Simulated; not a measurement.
GaS:
```yaml
crystal:
  lattice:
    - [3.59465, 0.00000, 0.00000]
    - [-1.79733, 3.11306, 0.00000]
    - [0.00000, 0.00000, 16.12721]
  atoms:
    - { symbol: Ga, position: [0.33333, 0.66667, 0.32578] }
    - { symbol: Ga, position: [0.66667, 0.33333, 0.67422] }
    - { symbol: Ga, position: [0.66667, 0.33333, 0.82578] }
    - { symbol: Ga, position: [0.33333, 0.66667, 0.17422] }
    - { symbol: S, position: [0.33333, 0.66667, 0.89193] }
    - { symbol: S, position: [0.66667, 0.33333, 0.10807] }
    - { symbol: S, position: [0.66667, 0.33333, 0.39193] }
    - { symbol: S, position: [0.33333, 0.66667, 0.60807] }
```

Relaxed with r²SCAN. Special points in fractions of this cell's reciprocal vectors: Γ (0.000, 0.000, 0.000); M (0.500, 0.000, 0.000); K (0.333, 0.333, 0.000); A (0.000, 0.000, 0.500); L (0.500, 0.000, 0.500); H (0.333, 0.333, 0.500).

### Question
List the band energies nearest the valence-band maximum at these points for the unnamed program at the r²SCAN level (PAW).

### Answer
In eV from the valence-band maximum; about four levels below and three above (degenerate sets whole), none deeper than 8.9 eV; points with the same levels are listed once.

```
k                                below                above
-  -----------------------------------  -------------------
Γ               -1.38 -1.38 -1.07 0.00       2.36 2.86 3.53
M              -2.59 -2.30 -1.94 -1.62       2.12 2.41 2.46
K              -2.21 -2.21 -1.92 -1.92  2.33 2.68 3.88 3.88
A  -1.40 -1.40 -1.40 -1.40 -0.53 -0.53  2.65 2.65 3.59 3.59
L              -2.44 -2.44 -1.78 -1.78  2.28 2.28 2.65 2.65
H              -2.30 -2.30 -1.85 -1.85  2.49 2.49 3.81 3.81
```

Space group P6_3/mmc. The cell was relaxed with r²SCAN under the symmetry of its start. A crystal of weakly bound layers computed without a dispersion correction: the cell and the soft elastic constants depend strongly on that. Scalar-relativistic: spin–orbit coupling is off unless named, which matters more the heavier the elements.

Potentials: the earlier of the program's two PAW sets.
